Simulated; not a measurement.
The cell whose phonons are given is a generated cell of TiAl: the first start was made by placing the elements on the sites of a structure type, and the end was not matched to a known phase here, so it may be hypothetical. Known forms of TiAl include space group No. 123.

Phonons of a relaxed structure of TiAl by density-functional perturbation theory (low response-accuracy setting, no LO–TO term) at Γ and zone-boundary points with q components 0 or ½ of the primitive reciprocal vectors. All values below come from PBE (plane waves to 420 eV, PAW, scalar-relativistic). Γ-centred k-mesh 14×14×14, Fermi–Dirac smearing 0.05 eV. The values are rounded to 5 cm⁻¹; in metals and narrow-gap cells they move by 10 % and more with mesh and smearing.

```
TiAl
1.0
    0.00000     3.19064     3.19064
    3.19064     0.00000     3.19064
    3.19064     3.19064     0.00000
Al Ti
2 2
Direct
  0.25000   0.25000   0.25000
  0.00000   0.00000   0.00000
  0.50000   0.50000   0.50000
  0.75000   0.75000   0.75000
```

Space group Fd-3m (No. 227), AFLOW prototype AB_cF16_227_a_b (B32, as in NaTl).

Problem. Is this structure dynamically stable at those wavevectors?

Solution. It is dynamically unstable: imaginary modes at X (½, ½, 0) (70i cm⁻¹).

Problem. Give the phonon wavenumbers.

Solution. 
| q | wavenumbers (cm⁻¹; i marks imaginary) |
|---|---|
| Γ | 0 (×3), 165 (×3), 235 (×3), 300 (×3) |
| L (½, 0, 0) | 90 (×2), 95 (×2), 120, 195, 245, 260 (×2), 280, 300 (×2) |
| X (½, ½, 0) | 70i (×2), 155 (×2), 175 (×2), 225 (×2), 260 (×2), 295 (×2) |

Problem. The atoms are displaced along the most unstable mode at X (½, ½, 0) (one member of a degenerate set) (largest move 0.15 Å) and cell and atoms are relaxed. What results?

Solution. The pattern moves Al by 0.74, Ti by 1.00 (largest amplitude of each element, relative to the largest of all) and lowers the symmetry to P4₃2₁2 (No. 96) in a cell of 8 atoms. On relaxation it does not go back: it reaches P4₃2₁2 (No. 96), 0.10 eV/atom below the parent; volume +2.8 %.

TiAl is taken in the tetragonal space group P4₃2₁2 (No. 96), Pearson symbol tP8. Lattice parameters: a = 4.891 Å, b = 4.891 Å, c = 5.582 Å, α = 90.00°, β = 90.00°, γ = 90.00°. Al on 4a is coordinated by 7 Ti at 2.766–2.902 Å and 2 Ti at 3.528 Å and 4 Al at 2.850 Å. Ti on 4a is surrounded by 7 Al at 2.766–2.902 Å and 2 Al at 3.528 Å and 4 Ti at 2.867 Å (no clear gap to further neighbours). (Neighbours: up to the widest gap in distance over summed covalent radii, below 1.35, at either atom.)

No spin polarisation in the result. A magnetic state may lie lower.
